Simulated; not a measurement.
C:
Space group C2/c (No. 15); a = 4.611 Å, b = 9.148 Å, c = 3.598 Å, α = γ = 90.00°, β = 115.58°

| atom | site | symmetry | x | y | z |
|---|---|---|---|---|---|
| C | 8f | 1 | 0.0195 | 0.1956 | 0.0515 |
| C | 8f | 1 | 0.2379 | 0.3313 | 0.1213 |
(The calculation used a cell of 8 atoms; values per cell refer to that cell.)

Relaxed with PBEsol.

**Question.** Give the optical modes at the zone centre with their infrared activity from DFPT, DFT-PBEsol with PAW potentials.

**Answer.** Transverse frequencies, without the LO–TO term; a row sums one degenerate level.

| ω (cm⁻¹) | degeneracy | IR ((D/Å)²/amu) | activity | symmetry |
|---|---|---|---|---|
| 357 | 1 | 1.91 | IR | Bu |
| 544 | 1 | 0.00 | IR-inactive | Bg |
| 590 | 1 | 0.00 | IR-inactive | Ag |
| 605 | 1 | 6.83 | IR | Au |
| 605 | 1 | 0.00 | IR-inactive | Ag |
| 614 | 1 | 0.00 | IR-inactive | Bg |
| 653 | 1 | 0.00 | IR-inactive | Bg |
| 696 | 1 | 0.04 | IR | Bu |
| 720 | 1 | 0.08 | IR | Au |
| 792 | 1 | 0.00 | IR-inactive | Bg |
| 835 | 1 | 0.00 | IR-inactive | Ag |
| 915 | 1 | 0.00 | IR-inactive | Ag |
| 917 | 1 | 0.00 | IR-inactive | Bg |
| 954 | 1 | 0.70 | IR | Au |
| 967 | 1 | 0.73 | IR | Bu |
| 1060 | 1 | 0.00 | IR-inactive | Bg |
| 1078 | 1 | 0.38 | IR | Au |
| 1089 | 1 | 0.00 | IR-inactive | Ag |
| 1125 | 1 | 2.61 | IR | Bu |
| 1313 | 1 | 0.02 | IR | Au |
| 1315 | 1 | 0.00 | IR-inactive | Ag |

**Question.** How high does the top mode go among those that the LO–TO term moves?

**Answer.** 1129 cm⁻¹ for q along x, 956 cm⁻¹ for q along y, 366 cm⁻¹ for q along z.

The start of the workflow was typed in or built on a structure type; neither database checked (COD, Materials Project) lists it. It is not the phase usual at ambient conditions (space group No. 194, 227). Symmetry was held in the PBEsol relaxation. At this level the phase is mechanically unstable. The volume moved by 100 % from the start of the relaxation.

Potentials: the earlier of the program's two PAW sets. The files were generated under PBE; for other functionals the program regenerates the frozen cores, and for LDA and PBEsol the local potential too.
